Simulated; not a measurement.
Clean, relaxed (111) surface of InP, space group Fm-3m (No. 225) (top face towards +c; atoms held fixed, by place in the list: 1, 2, 3):

```xyz
6
Lattice="3.8602 0.0000 0.0000 -1.9301 3.3430 0.0000 0.0000 0.0000 24.8796" Properties=species:S:1:pos:R:3 pbc="T T T"
P     0.0000    2.2287    8.5000
In    1.9301    1.1143   10.0759
P     0.0000    0.0000   11.6518
In    0.0000    2.2287   13.2224
P     1.9301    1.1143   14.8096
In    0.0000    0.0000   16.2685
```

Level of theory: DFT PBEsol, scalar-relativistic, plane waves, PAW. Settings: cutoff 420 eV, Γ-centred mesh 9×9×1 on the computed 6-atom cell, Gaussian smearing of 0.10 eV; no spin polarisation. A dipole correction removes the field between periodic images along c.

Br (atom) is adsorbed on the top face, one adsorbate per 12.9 Å², and relaxed from 3 starting sites (fractions of a and b). The adsorption energy is E(slab + adsorbate) − E(slab) − E(free adsorbate, spin-polarised where open-shell). Heights count from the highest slab atom after relaxation. Δφ is the top face's. Δp counts per cell along +c. Bonded neighbours lie within 1.25 times the sum of covalent radii (1.35 for H) and, on that scale, within 12 % of the closest. With the adsorbate the cell is lengthened along c to keep the vacuum.

| start | ends at | E_ads (eV) | height (Å) | shortest contact | Δφ (eV) | Δp (e·Å) |
| --- | --- | --- | --- | --- | --- | --- |
| top (In) at (0.00, 0.00) | (0.00, 0.00), 1 bonded neighbour (In) | -2.98 | 2.44 | Br–In 2.44 Å | +1.91 | -0.128 |
| hollow (In-In-In) at (0.33, 0.67) | (0.33, 0.67), 3 bonded neighbours (In) | -3.31 | 1.81 | Br–In 2.87 Å | +0.94 | -0.062 |
| bridge (In-In) at (0.50, 0.00) | (0.33, 0.67), 3 bonded neighbours (In) | -3.31 | 1.81 | Br–In 2.86 Å | +0.93 | -0.061 |


Each end is the local minimum or symmetric point that its start leads to. The slab is only 7.9 Å thick, so the energies aren't converged with thickness.

For at least one of the starts the bottom face's work function also shifts by over 0.1 eV: the slab is too thin to screen the adsorbate, so the work functions aren't converged with thickness.

Spin polarisation was left out, and a magnetic state may lie lower.

The reference crystal is the rock-salt form of InP, which isn't its usual structure.

Wall times, where recorded: PBEsol cell relaxation (2 atoms), 14 s on 2 threads; PBEsol relaxation (4 runs, 6 to 7 atoms), 20 to 79 s each on 2 threads; PBEsol single point, 2.9 min on one thread. They ran on various Arm Neoverse and Intel Xeon processors (where recorded). Each time covers all that its run computed. Some hosts were shared with other jobs. The program was a development build.
